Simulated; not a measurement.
AlGaN$_{2}$:
Space group P3m1 (No. 156); a = 3.147 Å, b = 3.147 Å, c = 10.184 Å, α = 90.00°, β = 90.00°, γ = 120.00°

| atom | site | symmetry | x | y | z |
|---|---|---|---|---|---|
| Ga | 1b | 3m. | 0.3333 | 0.6667 | 0.0042 |
| N | 1b | 3m. | 0.3333 | 0.6667 | 0.1964 |
| Ga | 1c | 3m. | 0.6667 | 0.3333 | 0.2602 |
| N | 1c | 3m. | 0.6667 | 0.3333 | 0.4529 |
| Al | 1b | 3m. | 0.3333 | 0.6667 | 0.5096 |
| N | 1b | 3m. | 0.3333 | 0.6667 | 0.6959 |
| Al | 1c | 3m. | 0.6667 | 0.3333 | 0.7533 |
| N | 1c | 3m. | 0.6667 | 0.3333 | 0.9397 |

Relaxed with PBEsol. PBEsol in a plane-wave PAW code gives a gap of 2.71 eV.

**Question.** What gap does HSE06 give on the same cell (PAW)?

**Answer.** 4.07 eV, 1.36 eV more. The hybrid was solved on a coarser mesh and at special points; the gap given is the minimum over both.

```json
[
 {"k": "Γ", "v1 PBEsol": "0.00", "c1 PBEsol": "2.71", "v1 HSE06": "0.00", "c1 HSE06": "4.07"},
 {"k": "A", "v1 PBEsol": "-0.02", "c1 PBEsol": "3.48", "v1 HSE06": "(withheld)", "c1 HSE06": "(withheld)"},
 {"k": "K", "v1 PBEsol": "-1.30", "c1 PBEsol": "4.75", "v1 HSE06": "(withheld)", "c1 HSE06": "(withheld)"},
 {"k": "H", "v1 PBEsol": "-1.89", "c1 PBEsol": "5.37", "v1 HSE06": "(withheld)", "c1 HSE06": "(withheld)"},
 {"k": "M", "v1 PBEsol": "-0.98", "c1 PBEsol": "4.49", "v1 HSE06": "-1.07", "c1 HSE06": "5.90"},
 {"k": "L", "v1 PBEsol": "-1.19", "c1 PBEsol": "4.08", "v1 HSE06": "(withheld)", "c1 HSE06": "(withheld)"}
]
```

**Question.** Top valence (v1) and lowest conduction level (c1) in eV from each method's valence maximum (which need not be a listed point): supply the withheld HSE06 values.

**Answer.** 
- L, v1 HSE06: -1.28
- L, c1 HSE06: 5.48
- K, v1 HSE06: -1.41
- K, c1 HSE06: 6.12
- A, v1 HSE06: -0.02
- A, c1 HSE06: 4.85
- H, v1 HSE06: -2.03
- H, c1 HSE06: 6.79

Cost on shared cores: the PBEsol run (SCF on a 10×10×3 mesh, then bands and DOS) very roughly 70 core-seconds, the HSE06 run (SCF on 6×6×2, then a few points) around 2.8 core-minutes (rough); the tasks are unlike.

The start of the workflow was typed in or built on a structure type; the Crystallography Open Database copy checked does not list it. Whether it is the stable phase at ambient conditions was not checked. The cell was relaxed with PBEsol under the symmetry of its start; whether a distortion lowers the energy is not shown. Scalar-relativistic: spin–orbit coupling is off unless named, which matters more the heavier the elements.

Potentials: the earlier of the program's two PAW sets. The files were generated under PBE; for other functionals the program regenerates the frozen cores, and for LDA and PBEsol the local potential too.
